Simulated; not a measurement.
Here is the system:

CdI$_{2}$:
```cif
data_Cd3I6
_chemical_formula_sum 'Cd3 I6'
_space_group_name_H-M_alt 'P-3m1'
_space_group_IT_number 164
_space_group_name_Hall '-P 3 2"'
_cell_length_a 4.16416
_cell_length_b 4.16416
_cell_length_c 19.99525
_cell_angle_alpha 90.000
_cell_angle_beta 90.000
_cell_angle_gamma 120.000
loop_
_atom_site_label
_atom_site_type_symbol
_atom_site_symmetry_multiplicity
_atom_site_Wyckoff_symbol
_atom_site_fract_x
_atom_site_fract_y
_atom_site_fract_z
_atom_site_occupancy
Cd1 Cd 2 d 0.66667 0.33333 0.33275 1
Cd2 Cd 1 a 0.00000 0.00000 0.00000 1
I1 I 2 d 0.33333 0.66667 0.08458 1
I2 I 2 d 0.33333 0.66667 0.41728 1
I3 I 2 c 0.00000 0.00000 0.24818 1
```

This is the LDA-relaxed structure.

All from LDA (plane waves, PAW), unless another level is named. Estimate the Bader charges.

Cd +0.69, I -0.35 e.

The workflow started from a Materials Project entry (that database holds measured and hypothetical structures alike); the Crystallography Open Database files this formula in space group No. 164, but the cells were not matched. Whether it is the stable phase at ambient conditions was not checked. The LDA relaxation kept the symmetry of its start; its stability against distortions is not shown here. A crystal of weakly bound layers computed without a dispersion correction: the cell and the soft elastic constants depend strongly on that. Scalar-relativistic: spin–orbit coupling is off unless named, which matters more the heavier the elements.

Potentials: the later of the program's two PAW sets.
